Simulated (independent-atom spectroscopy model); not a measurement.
## CeB₂Rh₃: photoelectron survey

Material: CeB₂Rh₃, density 9.761 g/cm³ (from a cell in the Crystallography Open Database). Peak areas are calculated for a homogeneous solid (computed cross sections, dipole angular factors, TPP-2M paths, tabulated binding energies of the elements, no chemical shifts). The TPP-2M gap parameter is set to 0, which shortens the paths if the solid is an insulator. At this photon energy non-dipole terms are ignored and TPP-2M is extrapolated. Listed are full shells bound by more than 14 eV, with kinetic energy above 150 eV and area above 1 % of the strongest (a doublet is listed only if both partners pass the cuts on binding and kinetic energy, and then whole if its stronger partner passes 1 %); Auger lines and the 2s levels of N, O and F are left out, and shallow levels are bands in real solids.

Conditions: photon energy 9251.7 eV, 90° between source and analyser.

```csv
binding energy (eV),assignment,relative intensity
47.3,Rh 4p3/2,3.3
50.5,Rh 4p1/2,1.9
81.4,Rh 4s,4.3
109.0,Ce 4d,2.2
206.5,Ce 4p3/2,4.6
223.2,Ce 4p1/2,2.7
291.0,Ce 4s,3.8
307.2,Rh 3d5/2,3.0
311.9,Rh 3d3/2,2.2
496.5,Rh 3p3/2,20.3
521.3,Rh 3p1/2,11.5
628.1,Rh 3s,22.3
883.8,Ce 3d5/2,6.1
902.4,Ce 3d3/2,4.6
1187.0,Ce 3p3/2,20.1
1274.0,Ce 3p1/2,11.5
1436.0,Ce 3s,14.1
3004.0,Rh 2p3/2,100.0
3146.0,Rh 2p1/2,56.2
3412.0,Rh 2s,86.0
5723.0,Ce 2p3/2,64.0
6164.0,Ce 2p1/2,33.7
6548.0,Ce 2s,26.4
```

Task: How do the shares of the listed intensity compare with the atomic fractions?

Result: Rh: 61.6 % of the intensity, 50.0 % of the atoms; Ce: 38.4 % of the intensity, 16.7 % of the atoms. Subshell cross sections and mean free paths differ from peak to peak. No peak is listed for B (not excited, outside the range or under the cut).
